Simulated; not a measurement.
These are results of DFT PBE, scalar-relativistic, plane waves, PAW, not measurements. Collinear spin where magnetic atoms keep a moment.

A search for CaTi2N2 relaxed 21 candidates briefly (structure types from databases with the species swapped, cells proposed by chemical analogy and random cells on Wyckoff sites, of up to 10 atoms) and refined the best few, then tested the leader with random kicks and phonons.

The zero of energy is the elements' standard structures at the same level (N₂ as a molecule); no fitted shifts are applied.

Problem. Which structure came out lowest?

Solution. Space group I4/mmm (No. 139), tetragonal, a = 3.023 Å, c = 14.421 Å. Ca is surrounded by 2 N at 2.52 Å, 4 Ca at 3.02 Å and 8 Ti at 3.39 Å; around Ti lie 5 N at 2.06–2.14 Å, 8 Ti at 2.90–3.02 Å and 4 Ca at 3.39 Å; N has 5 Ti at 2.06–2.14 Å and 1 Ca at 2.52 Å. It came from a cell proposed by chemical analogy (I4/mmm). The next of the refined candidates lies 25 meV/atom higher. Its energy over the elements is −1.20 eV/atom, and it has no gap on the mesh, with no moments. Its phonons show no imaginary mode at Γ, the only point computed. With its atoms moved at random it came back.

```cif
data_structure
_symmetry_space_group_name_H-M 'I4/mmm'
_symmetry_Int_Tables_number 139
_cell_length_a 3.0235
_cell_length_b 3.0235
_cell_length_c 14.4208
_cell_angle_alpha 90.000
_cell_angle_beta 90.000
_cell_angle_gamma 90.000
_cell_volume 131.83
loop_
_atom_site_label
_atom_site_type_symbol
_atom_site_symmetry_multiplicity
_atom_site_Wyckoff_symbol
_atom_site_fract_x
_atom_site_fract_y
_atom_site_fract_z
_atom_site_occupancy
Ca1 Ca 2 a 0.00000 0.00000 0.00000 1
Ti1 Ti 4 e 0.00000 0.00000 0.31792 1
N1 N 4 e 0.50000 0.50000 0.32501 1
```

It is the lowest that this search found, not a proven ground state; larger cells weren't tried, and a mixture of other phases may lie lower. The runs of the search kept here took about 47 CPU minutes on AMD EPYC 9R45 96-Core Processor (Zen 5), a shared host. Some types were kept out of the candidates beforehand, so the set may lack a known form.
